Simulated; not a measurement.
Input file for the program:

Input:
```yaml
crystal:
  lattice:
    - [0.0, 4.1209640895, 4.5584154641]
    - [2.5855328739, 0.0, 4.5584154641]
    - [2.5855328739, 4.1209640895, 0.0]
  atoms:
    - { symbol: Ga, position: [0.082661592, 0.417338408, 0.082661592] }
    - { symbol: Ga, position: [0.417338408, 0.082661592, 0.417338408] }
    - { symbol: Ga, position: [0.167338408, 0.832661592, 0.167338408] }
    - { symbol: Ga, position: [0.832661592, 0.167338408, 0.832661592] }
    - { symbol: Ti, position: [0.75, 0.75, 0.75] }
    - { symbol: Ti, position: [0.5, 0.5, 0.5] }
kpoints:
  mp_grid: { grid: [10, 10, 10] }
hamiltonian:
  xc: r2scan
  pseudopotentials: { kind: paw }
scf:
  occupations: { method: gaussian, width: 0.1 }
relax:
  f_tol: 0.002
  max_steps: 60
  cell: { stress_tol: 0.015 }
output: { eigenvalues: true }
```

Output (shortened):

```
Pseudopotential: Ga, paw, valence charge 13
Pseudopotential: Ti, paw, valence charge 12
Functional definition: r2SCAN
Crystal: 6 atoms, lattice volume = 97.139 Å³
Basis set: ecut = 500 eV, 2471 PW (Γ), exchange–correlation on 180×160×144 points (64 copies of the dense FFT grid, shifted against one another)
Bands: 46, of which v1, the nominal top of the filled ones, is band 38 counted from 1 (37 counted from 0)
Symmetry: 8 space group operations
Space group: Fddd (ITA 70), of the structure as read, at distance tolerance 4.6e-5 Å
k-points: 171 of 1000
SCF 1 converged in 8 iterations: F = -20171.208154 eV  dr2 = 2.44e-8
relax step   1: F+E_penalty+E_count = -20171.20815434 eV  Δ(F+E_penalty+E_count) = +0.000e0 eV  max|allowed force component| = 4.990e-3 eV/Å  Δτ_max = 0.0000 Å  P = -0.013 GPa  Ω = 97.139 Å³  (8 SCF iters, dr2 threshold 1.00e-7 eV, accepted)
Crystal: 6 atoms, lattice volume = 97.113 Å³
Basis set: ecut = 500 eV, 2463 PW (Γ), exchange–correlation on 180×160×144 points (64 copies of the dense FFT grid, shifted against one another)
SCF 2 converged in 5 iterations: F = -20171.208638 eV  dr2 = 1.14e-7
relax step   2: F+E_penalty+E_count = -20171.20863846 eV  Δ(F+E_penalty+E_count) = -4.841e-4 eV  max|allowed force component| = 1.348e-2 eV/Å  Δτ_max = 0.0007 Å  P = -0.017 GPa  Ω = 97.113 Å³  energy of the carried Pulay correction = +1.391e-5 eV  (5 SCF …
Crystal: 6 atoms, lattice volume = 96.723 Å³
Basis set: ecut = 500 eV, 2467 PW (Γ), exchange–correlation on 180×160×144 points (64 copies of the dense FFT grid, shifted against one another)
SCF 3 converged in 8 iterations: F = -20171.212932 eV  dr2 = 4.73e-8
relax step   3: F+E_penalty+E_count = -20171.21293181 eV  Δ(F+E_penalty+E_count) = -4.293e-3 eV  max|allowed force component| = 4.018e-2 eV/Å  Δτ_max = 0.0164 Å  P = +0.121 GPa  Ω = 96.723 Å³  energy of the carried Pulay correction = +2.266e-4 eV  (8 SCF …
Crystal: 6 atoms, lattice volume = 96.487 Å³
the search or the solves at the SCF's close seem to have found levels that the self-consistency loop had missed (the run counts 1) …
SCF 4 converged in 8 iterations: F = -20171.218252 eV  dr2 = 9.86e-8
relax step   4: F+E_penalty+E_count = -20171.21825233 eV  Δ(F+E_penalty+E_count) = -5.321e-3 eV  max|allowed force component| = 1.120e-3 eV/Å  Δτ_max = 0.0188 Å  P = +0.191 GPa  Ω = 96.487 Å³  energy of the carried Pulay correction = +3.554e-4 eV  (8 SCF …
Crystal: 6 atoms, lattice volume = 97.636 Å³
SCF 5 converged in 8 iterations: F = -20171.203675 eV  dr2 = 1.56e-7
relax step   5: F+E_penalty+E_count = -20171.20367525 eV  Δ(F+E_penalty+E_count) = +1.458e-2 eV  max|allowed force component| = 8.335e-2 eV/Å  Δτ_max = 0.0127 Å  P = -0.920 GPa  Ω = 97.636 Å³  energy of the carried Pulay correction = -2.692e-4 eV  (8 SCF …
Crystal: 6 atoms, lattice volume = 97.108 Å³
Basis set: ecut = 500 eV, 2499 PW (Γ), exchange–correlation on 180×160×144 points (64 copies of the dense FFT grid, shifted against one another)
SCF 6 converged in 12 iterations: F = -20171.217276 eV  dr2 = 3.86e-12
relax step   6: F+E_penalty+E_count = -20171.21727594 eV  Δ(F+E_penalty+E_count) = +9.764e-4 eV  max|allowed force component| = 7.338e-3 eV/Å  Δτ_max = 0.0015 Å  P = -0.484 GPa  Ω = 97.108 Å³  energy of the carried Pulay correction = +1.668e-5 eV  (12 SCF …
Crystal: 6 atoms, lattice volume = 96.634 Å³
Basis set: ecut = 500 eV, 2479 PW (Γ), exchange–correlation on 180×160×144 points (64 copies of the dense FFT grid, shifted against one another)
SCF 7 converged in 11 iterations: F = -20171.218374 eV  dr2 = 3.22e-13
relax step   7: F+E_penalty+E_count = -20171.21837426 eV  Δ(F+E_penalty+E_count) = -1.219e-4 eV  max|allowed force component| = 1.193e-3 eV/Å  Δτ_max = 0.0002 Å  P = +0.028 GPa  Ω = 96.634 Å³  energy of the carried Pulay correction = +2.752e-4 eV  (11 SCF iters, accepted)
Crystal: 6 atoms, lattice volume = 96.656 Å³
Basis set: ecut = 500 eV, 2487 PW (Γ), exchange–correlation on 180×160×144 points (64 copies of the dense FFT grid, shifted against one another)
SCF 8 converged in 7 iterations: F = -20171.218419 eV  dr2 = 5.15e-9
relax step   8: F+E_penalty+E_count = -20171.21841894 eV  Δ(F+E_penalty+E_count) = -4.469e-5 eV  max|allowed force component| = 2.385e-4 eV/Å  Δτ_max = 0.0010 Å  P = +0.006 GPa  Ω = 96.656 Å³  energy of the carried Pulay correction = +2.629e-4 eV  (7 SCF …
Crystal: 6 atoms, lattice volume = 96.661 Å³
SCF 9 converged in 6 iterations: F = -20171.218425 eV  dr2 = 2.50e-9
relax step   9: F+E_penalty+E_count = -20171.21842456 eV  Δ(F+E_penalty+E_count) = -5.619e-6 eV  max|allowed force component| = 1.789e-4 eV/Å  Δτ_max = 0.0003 Å  P = -0.001 GPa  Ω = 96.661 Å³  energy of the carried Pulay correction = +2.604e-4 eV  (6 SCF …
Crystal: 6 atoms, lattice volume = 96.661 Å³
SCF 10 converged in 8 iterations: F = -20171.218441 eV  dr2 = 5.19e-13
relax step  10: F+E_penalty+E_count = -20171.21844105 eV  Δ(F+E_penalty+E_count) = -1.649e-5 eV  max|allowed force component| = 4.615e-5 eV/Å  Δτ_max = 0.0000 Å  P = -0.001 GPa  Ω = 96.661 Å³  stress off target by 1.78e-2 GPa  SCF on the basis re-selected at …
Crystal: 6 atoms, lattice volume = 96.662 Å³
SCF 11 converged in 6 iterations: F = -20171.218443 eV  dr2 = 3.97e-10
relax step  11: F+E_penalty+E_count = -20171.21844253 eV  Δ(F+E_penalty+E_count) = -1.477e-6 eV  max|allowed force component| = 1.275e-3 eV/Å  Δτ_max = 0.0000 Å  P = -0.002 GPa  Ω = 96.662 Å³  energy of the carried Pulay correction = -7.724e-7 eV  (6 SCF …
Crystal: 6 atoms, lattice volume = 96.662 Å³
SCF 12 converged in 5 iterations: F = -20171.218444 eV  dr2 = 1.22e-12
relax step  12: F+E_penalty+E_count = -20171.21844380 eV  Δ(F+E_penalty+E_count) = -1.266e-6 eV  max|allowed force component| = 1.269e-3 eV/Å  Δτ_max = 0.0000 Å  P = -0.002 GPa  Ω = 96.662 Å³  stress off target by 4.45e-3 GPa  SCF on the basis re-selected at …
SCF converged after 5 iterations
Stability not checked: this state was not tested for a lower state beside it, because too few of the mixer's solves of this state at the end of the SCF gave a …
Free energy (F): -20171.218444 eV
Harris-Foulkes:  -20171.218444 eV  (|F-HF|=3.64e-12)
Internal energy: -20171.188640 eV  (E = F + TS)
E sigma→0 (E₀):  -20171.203542 eV
Entropy (-TS):   -0.029804 eV (-4.967 meV/atom)
Fermi energy:    12.629466 eV
--- Per-component energies (eV) ---
  E_band       = -375.510772
  E_kinetic    = 1008.499387
  E_local      = -8255.562657  (includes V_loc(G=0)·N_el)
  E_nonlocal   = 1713.952216
  E_hartree    = 3837.887803
  E_xc         = -439.373252
  E_vxc        = -510.514787  (∫ρ·V_xc dr)
  E_paw        = -10117.323602  (= ΣΔE_a)
  E_vpaw       = -2039.514407  (= ΣTr[D̂ρ^β])
  E_aug_tail   = 0.000030  (compensation charges beyond the density's cutoff)
  E_vtau       = 31.853815  (kinetic-family band-sum trace: ∫τ·v_τ [+ j·A + Jᵃ·Aᵃ] dr)
  E_ewald      = -7916.149372
  E_core_change = -3.119194  (= ΣΔE_core)
  E_smearing   = -0.029804  (= −TS)
  E_closure    =  0.000000  (closes the sum)
  Σ components = -20171.218444   (vs F -20171.218444, Δ=0.00e0)
--- Forces (eV/Å), atoms counted from 1 ---
  atom   1  Ga     0.00000000     0.00126912     0.00000000
  atom   2  Ga     0.00000000    -0.00126912     0.00000000
  atom   3  Ga     0.00000000    -0.00126912     0.00000000
  atom   4  Ga     0.00000000     0.00126912     0.00000000
  atom   5  Ti     0.00000000     0.00000000     0.00000000
  atom   6  Ti     0.00000000     0.00000000     0.00000000
  max |Σ_I F_I| component: 0.00e0 eV/Å
--- Stress (GPa, compression-positive) ---
       -0.004446       0.000000       0.000000
        0.000000       0.001189       0.000000
        0.000000       0.000000      -0.001501
  P = ⅓ Tr σ = -0.0016 GPa (-0.016 kbar)
--- Band table (eV; the first three rows and the last of 171) ---
  k-point 0: bands = ["-46.7530", "-46.7354", "-22.0489", "-21.9858", "-21.9625", "-21.9598", "-21.9464", "-21.8643", "-2.7671", "-2.7159", "-2.6960", "-2.6902", "-2.6693", "-2.6188", "-2.5781", "-2.5592", "-2.5302", "-2.5038", "-2.4689", "-2.4546", …
  k-point 1: bands = ["-46.7527", "-46.7357", "-22.0484", "-21.9899", "-21.9627", "-21.9574", "-21.9445", "-21.8655", "-2.7687", "-2.7184", "-2.7081", "-2.6703", "-2.6657", "-2.6234", "-2.5838", "-2.5604", "-2.5325", "-2.5073", "-2.4691", "-2.4600", …
  k-point 2: bands = ["-46.7517", "-46.7366", "-22.0469", "-21.9980", "-21.9644", "-21.9531", "-21.9387", "-21.8689", "-2.7702", "-2.7285", "-2.7062", "-2.6680", "-2.6493", "-2.6331", "-2.5935", "-2.5609", "-2.5331", "-2.5206", "-2.4713", "-2.4605", …
  k-point 170: bands = ["-46.7441", "-46.7441", "-22.0288", "-22.0288", "-21.9433", "-21.9433", "-21.9141", "-21.9141", "-2.7669", "-2.7669", "-2.6277", "-2.6277", "-2.6256", "-2.6256", "-2.5705", "-2.5705", "-2.4932", "-2.4932", "-2.4700", "-2.4700", …
--- Relaxed structure (10 steps of the walk, 8 accepted, 2 SCFs on fresh bases) ---
  F+E_penalty+E_count = -20171.21844380 eV   max|allowed force component| = 1.269e-3 eV/Å   (the final SCF, on the basis selected at the relaxed cell)
  cell:  # Å, volume = 96.6624 Å³
    - [0.0, 3.9572420186178756, 4.6063278046543035]
    - [2.651428874486147, 0.0, 4.6063278046543035]
    - [2.651428874486147, 3.9572420186178756, 0.0]
  atoms:
    - { symbol: Ga, position: [0.087128550082232, 0.41287144991776814, 0.08712855008223191] }
    - { symbol: Ga, position: [0.412871449917768, 0.08712855008223214, 0.41287144991776786] }
    - { symbol: Ga, position: [0.16287144991776814, 0.8371285500822321, 0.16287144991776792] }
    - { symbol: Ga, position: [0.837128550082232, 0.16287144991776825, 0.8371285500822317] }
    - { symbol: Ti, position: [0.7499999999999999, 0.7500000000000001, 0.75] }
    - { symbol: Ti, position: [0.5000000000000001, 0.5000000000000001, 0.4999999999999999] }
```

Cost: very roughly 11 core-minutes on shared cores.

The start of the workflow was typed in or built on a structure type; neither database checked (COD, Materials Project) lists it. Whether it is the stable phase at ambient conditions was not checked. The r²SCAN relaxation kept the symmetry of its start; its stability against distortions is not shown here. The run is not spin-polarised. Spin–orbit coupling is left out wherever it is not named.

Potentials: the later of the program's two PAW sets.

The program is a plane-wave DFT code.
